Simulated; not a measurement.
Here is the system:

Ta₂SiB₂:
```
Ta2SiB2
1.0
    3.13434     0.00000     0.00000
   -1.56717     2.71442     0.00000
    0.00000     0.00000     6.91540
Ta Si B
2 1 2
Direct
  0.33333   0.66667   0.72698
  0.33333   0.66667   0.27302
  0.00000   0.00000   0.00000
  0.00000   0.00000   0.50000
  0.66667   0.33333   0.50000
```

This is the PBEsol-relaxed structure.

Task: All from DFT-PBEsol with PAW potentials, unless another level is named. Predict the bulk modulus (Birch–Murnaghan fit).

Result: 250 GPa.

Task: Predict the highest zone-centre frequency.

Result: 22.90 THz.

Space group P-6m2. The start of the workflow was typed in or built on a structure type; neither database checked (COD, Materials Project) lists it. Whether it is the stable phase at ambient conditions was not checked. The cell was relaxed with PBEsol under the symmetry of its start; whether a distortion lowers the energy is not shown. The run is not spin-polarised. As this level gives no gap, phonon frequencies hold no LO–TO term and depend on the k-mesh and smearing (Fermi–Dirac, 0.1 eV here). Spin–orbit coupling is left out wherever it is not named.

Potentials: the earlier of the program's two PAW sets. The files were generated under PBE; for other functionals the program regenerates the frozen cores, and for LDA and PBEsol the local potential too.
